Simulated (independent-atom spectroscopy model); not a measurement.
# X-ray reflectivity of Zr / MgO

Model calculation of the specular X-ray reflectivity by Parratt recursion with Névot-Croce roughness and Henke factors; no beam divergence or background; θ is the grazing angle of incidence, not 2θ. Photon energy 6930.3 eV; layers from the top.

```
layer  density (g/cm³)  thickness (nm)  roughness of its top (nm)
   Zr             6.46            3.28                       0.68
  MgO             3.58       substrate                       0.79
```

| θ (°) | log₁₀ R |
| --- | --- |
| 0.1 | -0.02 |
| 0.15 | -0.03 |
| 0.2 | -0.04 |
| 0.25 | -0.05 |
| 0.3 | -0.08 |
| 0.35 | -0.62 |
| 0.4 | -0.93 |
| 0.45 | -1.15 |
| 0.5 | -1.33 |
| 0.55 | -1.49 |
| 0.6 | -1.64 |
| 0.65 | -1.78 |
| 0.7 | -1.92 |
| 0.75 | -2.06 |
| 0.8 | -2.19 |
| 0.85 | -2.33 |
| 0.9 | -2.47 |
| 0.95 | -2.61 |
| 1 | -2.75 |
| 1.05 | -2.89 |
| 1.1 | -3.04 |
| 1.15 | -3.20 |
| 1.2 | -3.36 |
| 1.25 | -3.52 |
| 1.3 | -3.69 |
| 1.35 | -3.85 |
| 1.4 | -4.02 |
| 1.45 | -4.19 |
| 1.5 | -4.34 |
| 1.55 | -4.48 |
| 1.6 | -4.61 |
| 1.65 | -4.71 |
| 1.7 | -4.79 |
| 1.75 | -4.86 |
| 1.8 | -4.92 |
| 1.85 | -4.98 |
| 1.9 | -5.03 |
| 1.95 | -5.09 |
| 2 | -5.15 |
| 2.05 | -5.22 |

The reflectivity stays below one half from 0.35° on. Away from its ends the grid shows no minima deeper than 0.02 in log₁₀ R, and log₁₀ R is -5.2 at 2.05°.
